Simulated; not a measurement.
CaAs2Ru2:
```yaml
crystal:
  lattice:
    - [-2.10526, 2.10526, 5.20198]
    - [2.10526, -2.10526, 5.20198]
    - [2.10526, 2.10526, -5.20198]
  atoms:
    - { symbol: Ca, position: [0.00000, 0.00000, 0.00000] }
    - { symbol: As, position: [0.36701, 0.36701, 0.00000] }
    - { symbol: As, position: [0.63299, 0.63299, 0.00000] }
    - { symbol: Ru, position: [0.25000, 0.75000, 0.50000] }
    - { symbol: Ru, position: [0.75000, 0.25000, 0.50000] }
```

Relaxed with PBE. Special points in fractions of this cell's reciprocal vectors: Γ (0.000, 0.000, 0.000); X (0.000, 0.000, 0.500); P (0.250, 0.250, 0.250); N (0.000, 0.500, 0.000); M (0.500, 0.500, -0.500); S (0.291, 0.709, -0.291); S0 (-0.291, 0.291, 0.291); R (-0.082, 0.082, 0.500); G (0.500, 0.500, -0.082).

List the band energies nearest the Fermi level at these points for PBE in a plane-wave PAW code.

In eV from the Fermi level; about four levels below and three above (degenerate sets whole), none deeper than 8.9 eV; points with the same levels are listed once.

| k | below | above |
|---|---|---|
| Γ | -1.13 -0.46 -0.35 -0.35 | 0.84 0.90 1.99 |
| X | -1.26 -0.86 -0.82 -0.71 | 0.58 1.00 1.26 |
| P | -1.00 -1.00 -0.85 -0.84 | 0.55 1.16 1.16 |
| N | -2.04 -2.03 -1.39 -0.69 | 0.85 1.77 1.92 |
| M | -1.90 -0.45 -0.21 -0.21 | 0.40 0.90 1.11 |
| S | -2.18 -1.81 -1.78 -1.68 | 0.35 0.74 0.91 |
| R | -1.30 -0.95 -0.89 -0.05 | 0.48 1.01 1.49 |

Space group I4/mmm. The workflow started from a Materials Project entry (that database holds measured and hypothetical structures alike); the Crystallography Open Database copy checked does not list it. Its standing as an ambient phase is unchecked. The PBE relaxation kept the symmetry of its start; of distortions, only those at the zone centre were tested. The run is not spin-polarised. Scalar-relativistic: spin–orbit coupling is off unless named, which matters more the heavier the elements.

Potentials: the later of the program's two PAW sets.
